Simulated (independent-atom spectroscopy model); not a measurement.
# Angle-resolved photoemission from 7.8 nm Co on GaN

Simulated: angle-resolved photoelectron peak ratio of a uniform film on a substrate, with effective attenuation lengths from TPP-2M inelastic mean free paths (nominal band gaps) corrected for elastic scattering by the single-scattering albedo, Dirac-Hartree-Slater cross sections, magic-angle geometry in the dipole approximation. Angles are from the surface normal. Film Co (8.59 g/cm³) on GaN (6.15 g/cm³), photon energy 5414.7 eV, peaks Co 2s (film) and Ga 2s (substrate).

Attenuation lengths: 4.63 nm for the film peak in the film, 4.28 nm for the substrate peak in the film and 5.36 nm in the substrate.

The ratio is R = R∞·[1 − exp(−d/(L_f cos θ))]/exp(−d/(L_s cos θ)), with L_f and L_s the first two lengths and R∞ = 1.161 the ratio of the bulk signals, which holds the third.

```csv
emission angle (°),film/substrate ratio
0,5.84
10,6.05
20,6.72
30,8.15
40,11.1
45,13.8
50,18.3
55,26.3
```
